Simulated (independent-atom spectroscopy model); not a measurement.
**X-ray reflectivity of GaN / MgO**

Calculated: specular X-ray reflectivity by Parratt recursion with Névot-Croce roughness and Henke factors; no beam divergence or background; θ is the grazing angle of incidence, not 2θ. Photon energy 8047.8 eV; layers from the top.

| layer | density (g/cm³) | thickness (nm) | roughness of its top (nm) |
| --- | --- | --- | --- |
| GaN | 5.27 | 27.8 | 0.29 |
| MgO | 3.58 | substrate | 0.43 |

(θ (°), log₁₀ R): (0.090, -0.01), (0.130, -0.01), (0.170, -0.01), (0.210, -0.02), (0.250, -0.03), (0.290, -0.06), (0.330, -0.48), (0.370, -1.02), (0.410, -1.23), (0.450, -1.83), (0.490, -1.65), (0.530, -1.88), (0.570, -2.35), (0.610, -2.20), (0.650, -2.24), (0.690, -2.64), (0.730, -2.73), (0.770, -2.58), (0.810, -2.77), (0.850, -3.13), (0.890, -3.01), (0.930, -2.95), (0.970, -3.21), (1.010, -3.46), (1.050, -3.28), (1.090, -3.28), (1.130, -3.57), (1.170, -3.71), (1.210, -3.53), (1.250, -3.58), (1.290, -3.88), (1.330, -3.93), (1.370, -3.76), (1.410, -3.85), (1.450, -4.14), (1.490, -4.13), (1.530, -3.99), (1.570, -4.10), (1.610, -4.38), (1.650, -4.32), (1.690, -4.20), (1.730, -4.34), (1.770, -4.58), (1.810, -4.50), (1.850, -4.41), (1.890, -4.56), (1.930, -4.77), (1.970, -4.67), (2.010, -4.60), (2.050, -4.76), (2.090, -4.95), (2.130, -4.85), (2.170, -4.80), (2.210, -4.96), (2.250, -5.12), (2.290, -5.01), (2.330, -4.98), (2.370, -5.15), (2.410, -5.28), (2.450, -5.18)

The reflectivity stays below one half from 0.33° on. Away from its ends the grid shows 14 minima deeper than 0.02 in log₁₀ R, and log₁₀ R is -5.2 at 2.45°. Above the critical angle this step would barely resolve the fastest fringes.
